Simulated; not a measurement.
A run. Input:

Input:
```yaml
crystal:
  lattice:
    - [-1.655, 1.655, 1.655]
    - [1.655, -1.655, 1.655]
    - [1.655, 1.655, -1.655]
  atoms:
    - { symbol: Ta, position: [0.0, 0.0, 0.0] }
kpoints:
  mp_grid: { grid: [14, 14, 14] }
basis: { xc_grid: 2 }
hamiltonian:
  xc: pbe
  dispersion: d3bj
  pseudopotentials: { paw: { folder: ./paw }, kind: paw }
scf:
  occupations: { method: gaussian, width: 0.1 }
relax:
  f_tol: 0.02
  max_steps: 150
  cell: {}
output: { eigenvalues: true }
```

Output (shortened):

```
Pseudopotential: Ta, paw, valence charge 13
Functional definition: PBE
Crystal: 1 atoms, lattice volume = 18.132 Å³
Basis set: ecut = 420 eV, 369 PW (Γ), exchange–correlation on 40×40×40 points (8 copies of the dense FFT grid, shifted against one another)
Bands: 11, of which v1, the nominal top of the filled ones, is band 7 counted from 1 (6 counted from 0)
Symmetry: 48 space group operations
Space group: Im-3m (ITA 229), of the structure as read, at distance tolerance 2.6e-5 Å
k-points: 104 of 2744
SCF iter   1: F=—  HF=-9934.012639 eV  |F-HF|=—  |Δ(HF+E_count)|=         —  Δρ=4.12e-2  dr2=3.21e-1  ethr=3.10e-3  ⟨swp⟩=5.0  Hψ=5911  notcnv=0
preconditioner: auto → none
SCF iter   2: F=—  HF=-9933.900498 eV  |F-HF|=—  |Δ(HF+E_count)|=   1.12e-1  Δρ=1.55e-2  dr2=2.41e-2  ethr=2.47e-3  ⟨swp⟩=2.6  Hψ=2669  notcnv=0  defer=33
SCF iter   3: F=—  HF=-9933.898851 eV  |F-HF|=—  |Δ(HF+E_count)|=   1.65e-3  Δρ=4.60e-3  dr2=1.29e-3  ethr=1.86e-4  ⟨swp⟩=2.3  Hψ=1564  notcnv=0  defer=33
SCF iter   4: F=—  HF=-9933.899148 eV  |F-HF|=—  |Δ(HF+E_count)|=   2.97e-4  Δρ=1.90e-4  dr2=1.63e-6  ethr=9.94e-6  ⟨swp⟩=1.0  Hψ=1111  notcnv=0  defer=33
SCF iter   5: F=—  HF=-9933.899152 eV  |F-HF|=—  |Δ(HF+E_count)|=   4.73e-6  Δρ=2.68e-5  dr2=3.28e-8  ethr=7.69e-10  ⟨swp⟩=7.7  Hψ=5819  notcnv=0
SCF iter   6: F=-9933.899152 eV  HF=-9933.899152 eV  |F-HF|=2.75e-10  |Δ(HF+E_count)|=   7.29e-9  Δρ=3.41e-6  dr2=5.35e-10  ethr=2.53e-10  ⟨swp⟩=2.0  Hψ=3451  notcnv=0
SCF 1 converged in 6 iterations: F = -9933.899152 eV  dr2 = 5.35e-10
relax step   1: F+E_penalty+E_count = -9933.89915245 eV  Δ(F+E_penalty+E_count) = +0.000e0 eV  max|allowed force component| = 0.000e0 eV/Å  Δτ_max = 0.0000 Å  P = -4.357 GPa  Ω = 18.132 Å³  (6 SCF iters, dr2 threshold 1.00e-7 eV, accepted)
Crystal: 1 atoms, lattice volume = 16.616 Å³
Basis set: ecut = 420 eV, 321 PW (Γ), exchange–correlation on 40×40×40 points (8 copies of the dense FFT grid, shifted against one another)
iter 1 solved again at ethr=1.68e-6 eV; its pass at ethr=3.10e-3 eV (dr2=2.19e-4 eV) is discarded
SCF iter   1: F=—  HF=-9933.851612 eV  |F-HF|=—  |Δ(HF+E_count)|=         —  Δρ=1.90e-3  dr2=2.21e-4  ethr=1.68e-6  ⟨swp⟩=2.0  Hψ=8853  notcnv=0
preconditioner: auto → none
SCF iter   2: F=—  HF=-9933.851388 eV  |F-HF|=—  |Δ(HF+E_count)|=   2.24e-4  Δρ=8.53e-4  dr2=2.87e-5  ethr=1.68e-6  ⟨swp⟩=2.0  Hψ=1353  notcnv=0
SCF iter   3: F=—  HF=-9933.851334 eV  |F-HF|=—  |Δ(HF+E_count)|=   5.35e-5  Δρ=1.04e-4  dr2=6.06e-7  ethr=2.21e-7  ⟨swp⟩=2.5  Hψ=1697  notcnv=0
SCF iter   4: F=-9933.851334 eV  HF=-9933.851334 eV  |F-HF|=1.52e-9  |Δ(HF+E_count)|=   4.69e-7  Δρ=1.87e-5  dr2=2.67e-8  ethr=7.69e-10  ⟨swp⟩=5.6  Hψ=5366  notcnv=0
SCF 2 converged in 4 iterations: F = -9933.851334 eV  dr2 = 2.67e-8
relax step   2: F+E_penalty+E_count = -9933.85133386 eV  Δ(F+E_penalty+E_count) = +4.782e-2 eV  max|allowed force component| = 0.000e0 eV/Å  Δτ_max = 0.0000 Å  P = +15.806 GPa  Ω = 16.616 Å³  energy of the carried Pulay correction = +3.655e-4 eV  (4 SCF …
Crystal: 1 atoms, lattice volume = 17.782 Å³
iter 1 solved again at ethr=1.53e-6 eV; its pass at ethr=3.10e-3 eV (dr2=1.98e-4 eV) is discarded
SCF iter   1: F=—  HF=-9933.904647 eV  |F-HF|=—  |Δ(HF+E_count)|=         —  Δρ=1.58e-3  dr2=1.87e-4  ethr=1.53e-6  ⟨swp⟩=2.0  Hψ=8510  notcnv=0
preconditioner: auto → none
SCF iter   2: F=—  HF=-9933.904494 eV  |F-HF|=—  |Δ(HF+E_count)|=   1.53e-4  Δρ=7.04e-4  dr2=2.40e-5  ethr=1.44e-6  ⟨swp⟩=1.9  Hψ=1347  notcnv=0
SCF iter   3: F=—  HF=-9933.904461 eV  |F-HF|=—  |Δ(HF+E_count)|=   3.26e-5  Δρ=8.86e-5  dr2=5.20e-7  ethr=1.85e-7  ⟨swp⟩=2.7  Hψ=1796  notcnv=0
SCF iter   4: F=—  HF=-9933.904459 eV  |F-HF|=—  |Δ(HF+E_count)|=   2.40e-6  Δρ=1.71e-5  dr2=2.36e-8  ethr=4.00e-9  ⟨swp⟩=2.1  Hψ=1441  notcnv=0
SCF iter   5: F=—  HF=-9933.904459 eV  |F-HF|=—  |Δ(HF+E_count)|=  7.69e-10  Δρ=6.09e-7  dr2=2.09e-11  ethr=1.82e-10  ⟨swp⟩=1.1  Hψ=1169  notcnv=0
SCF iter   6: F=-9933.904459 eV  HF=-9933.904459 eV  |F-HF|=9.09e-12  |Δ(HF+E_count)|=  4.18e-11  Δρ=1.34e-7  dr2=1.39e-12  ethr=1.00e-12  ⟨swp⟩=5.5  Hψ=4251  notcnv=0
SCF 3 converged in 6 iterations: F = -9933.904459 eV  dr2 = 1.39e-12
relax step   3: F+E_penalty+E_count = -9933.90445892 eV  Δ(F+E_penalty+E_count) = -5.306e-3 eV  max|allowed force component| = 0.000e0 eV/Å  Δτ_max = 0.0000 Å  P = -0.355 GPa  Ω = 17.782 Å³  energy of the carried Pulay correction = +8.177e-5 eV  (6 SCF iters, accepted)
Crystal: 1 atoms, lattice volume = 17.752 Å³
iter 1 solved again at ethr=3.51e-10 eV; its pass at ethr=3.10e-3 eV (dr2=4.57e-8 eV) is discarded
SCF iter   1: F=—  HF=-9933.904497 eV  |F-HF|=—  |Δ(HF+E_count)|=         —  Δρ=3.14e-5  dr2=5.08e-8  ethr=3.51e-10  ⟨swp⟩=3.4  Hψ=8273  notcnv=0
preconditioner: auto → none
SCF iter   2: F=-9933.904499 eV  HF=-9933.904499 eV  |F-HF|=1.44e-8  |Δ(HF+E_count)|=   1.21e-6  Δρ=1.47e-5  dr2=8.07e-9  ethr=3.51e-10  ⟨swp⟩=4.2  Hψ=3341  notcnv=0
SCF 4 converged in 2 iterations: F = -9933.904499 eV  dr2 = 8.07e-9
relax step   4: F+E_penalty+E_count = -9933.90449864 eV  Δ(F+E_penalty+E_count) = -3.972e-5 eV  max|allowed force component| = 0.000e0 eV/Å  Δτ_max = 0.0000 Å  P = -0.005 GPa  Ω = 17.752 Å³  energy of the carried Pulay correction = +8.865e-5 eV  (2 SCF iters, …
Crystal: 1 atoms, lattice volume = 17.752 Å³
iter 1 solved again at ethr=1.13e-8 eV; its pass at ethr=3.10e-3 eV (dr2=1.47e-6 eV) is discarded
SCF iter   1: F=—  HF=-9933.904408 eV  |F-HF|=—  |Δ(HF+E_count)|=         —  Δρ=3.38e-5  dr2=2.86e-8  ethr=1.13e-8  ⟨swp⟩=3.1  Hψ=9460  notcnv=0
preconditioner: auto → none
SCF iter   2: F=—  HF=-9933.904409 eV  |F-HF|=—  |Δ(HF+E_count)|=   1.27e-6  Δρ=1.67e-5  dr2=6.19e-9  ethr=2.20e-10  ⟨swp⟩=2.0  Hψ=1689  notcnv=0
SCF iter   3: F=—  HF=-9933.904409 eV  |F-HF|=—  |Δ(HF+E_count)|=   4.92e-9  Δρ=1.02e-6  dr2=6.71e-11  ethr=4.76e-11  ⟨swp⟩=2.5  Hψ=1629  notcnv=0
SCF iter   4: F=-9933.904409 eV  HF=-9933.904409 eV  |F-HF|=0.00e0  |Δ(HF+E_count)|=  2.91e-11  Δρ=2.22e-7  dr2=2.28e-12  ethr=1.00e-12  ⟨swp⟩=5.2  Hψ=4087  notcnv=0
SCF 5 converged in 4 iterations: F = -9933.904409 eV  dr2 = 2.28e-12
relax step   5: F+E_penalty+E_count = -9933.90440931 eV  Δ(F+E_penalty+E_count) = +8.933e-5 eV  max|allowed force component| = 0.000e0 eV/Å  Δτ_max = 0.0000 Å  P = -0.005 GPa  Ω = 17.752 Å³  stress off target by 5.39e-3 GPa  SCF on the basis re-selected at …
basis re-selected at this cell: Δ(F+E_penalty+E_count) = +8.933e-5 eV, ΔP =  0.000 GPa vs the last step
SCF converged after 4 iterations
Stability not checked: this state was not tested for a lower state beside it, because too few of the mixer's solves of this state at the end of the SCF gave a …
Free energy (F): -9933.904409 eV
Harris-Foulkes:  -9933.904409 eV  (|F-HF|=0.00e0)
Internal energy: -9933.899741 eV  (E = F + TS)
E sigma→0 (E₀):  -9933.902075 eV
Entropy (-TS):   -0.004669 eV (-4.669 meV/atom)
Fermi energy:    18.790154 eV
--- Per-component energies (eV) ---
  E_band       = -100.992820
  E_kinetic    = 394.199126
  E_local      = -538.835848  (includes V_loc(G=0)·N_el)
  E_nonlocal   = -10.938802
  E_hartree    = 195.859778
  E_xc         = -321.538740
  E_vxc        = -234.015385  (∫ρ·V_xc dr)
  E_paw        = -8304.699860  (= ΣΔE_a)
  E_vpaw       = -103.121566  (= ΣTr[D̂ρ^β])
  E_aug_tail   = 0.000094  (compensation charges beyond the density's cutoff)
  E_ewald      = -1347.272787
  E_disp       = -0.672702  (pairwise vdW)
  E_smearing   = -0.004669  (= −TS)
  E_closure    =  0.000000  (closes the sum)
  Σ components = -9933.904409   (vs F -9933.904409, Δ=0.00e0)
  [band-id]    e_kinetic+e_local+e_nonlocal+2·e_hartree+e_vxc+e_vpaw+e_augmentation_tail = -100.992824   (vs E_band -100.992820, Δ=-4.27e-6)
--- Forces (eV/Å), atoms counted from 1 ---
  atom   1  Ta     0.00000000     0.00000000     0.00000000
  max |Σ_I F_I| component: 0.0 eV/Å
--- Stress (GPa, compression-positive) ---
       -0.005386       0.000000       0.000000
        0.000000      -0.005386       0.000000
        0.000000       0.000000      -0.005386
  P = ⅓ Tr σ = -0.0054 GPa (-0.054 kbar)
--- Band table (eV; the first three rows and the last of 104) ---
  k-point 0: bands = ["-48.2430", "-14.1481", "-14.1481", "-14.1481", "10.8419", "19.5419", "19.5419", "19.5419", "22.8708", "22.8708", "33.4520"]
  k-point 1: bands = ["-48.2369", "-14.2147", "-14.1685", "-14.1484", "11.0732", "19.3906", "19.4954", "19.7693", "22.6279", "22.8703", "33.6607"]
  k-point 2: bands = ["-48.2198", "-14.3981", "-14.2254", "-14.1495", "11.7256", "18.9958", "19.2806", "20.4398", "22.2399", "22.8903", "34.1147"]
  k-point 103: bands = ["-48.0276", "-15.0082", "-15.0082", "-15.0082", "14.9149", "14.9149", "25.7727", "25.7727", "25.7727", "27.5331", "27.5331"]
--- Relaxed structure (4 steps of the walk, 3 accepted, 1 SCFs on fresh bases) ---
  F+E_penalty+E_count = -9933.90440931 eV   max|allowed force component| = 0.000e0 eV/Å   (the final SCF, on the basis selected at the relaxed cell)
  cell:  # Å, volume = 17.7525 Å³
    - [-1.6433606782641672, 1.6433606782641672, 1.6433606782641672]
    - [1.6433606782641672, -1.6433606782641672, 1.6433606782641672]
    - [1.6433606782641672, 1.6433606782641672, -1.6433606782641672]
  atoms:
    - { symbol: Ta, position: [0.0, 0.0, 0.0] }
```

Cost: roughly 6 core-seconds on shared cores.

The PBE+D3(BJ) relaxation kept the symmetry of its start. The run is not spin-polarised. The pairwise dispersion correction was not fitted to metals. Scalar-relativistic: spin–orbit coupling is off unless named, which matters more the heavier the elements.

Potentials: the earlier of the program's two PAW sets.

The program is a plane-wave DFT code.
